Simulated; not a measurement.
rocksalt-structured PaS

Method: r²SCAN, scalar-relativistic; collinear spin; PAW, 500 eV, Γ-centred 10×10×10 mesh, 0.05 eV Gaussian smearing. The datasets are the program's generated set soft_2.

```cif
data_structure
_symmetry_space_group_name_H-M 'Fm-3m'
_symmetry_Int_Tables_number 225
_cell_length_a 5.5034
_cell_length_b 5.5034
_cell_length_c 5.5034
_cell_angle_alpha 90.000
_cell_angle_beta 90.000
_cell_angle_gamma 90.000
_cell_volume 166.69
loop_
_atom_site_label
_atom_site_type_symbol
_atom_site_symmetry_multiplicity
_atom_site_Wyckoff_symbol
_atom_site_fract_x
_atom_site_fract_y
_atom_site_fract_z
_atom_site_occupancy
Pa1 Pa 4 b 0.50000 0.00000 0.00000 1
S1 S 4 a 0.00000 0.00000 0.00000 1
```

The cell was built from a prototype; rock salt is the usual structure of such lanthanide and actinide compounds.

Magnetic state: non-magnetic, site spin moments none.

The cell above was scaled in volume, its shape and atoms being fixed by the lattice's symmetry. Energies are counted from the cell above.

```
V (Å³/atom)  ΔE (meV/atom)  P (GPa)  largest moment (μB)
      20.00           16.0      6.5                 0.00
      20.42            3.8      3.1                 0.00
      20.84            0.0      0.0                 0.00
      21.25            3.8     -2.7                 0.00
      21.67            5.5     -3.6                 0.61
      22.29           25.4     -6.5                 0.68
```

Question: Can a bulk modulus be trusted from these points?

Answer: No. The site moments jump between neighbouring points, so the points belong to different magnetic states and not to one curve.

The magnetic state changes along the curve.

These numbers lack spin–orbit coupling. The run wasn't fully tested for a lower electronic state. The run is a metal.

Run times: 6 of the runs behind this (inputs of 2 atoms) needed 16 to 68 s of wall time each (median 20 s), on 2 threads (processor not recorded). The program was a development build.
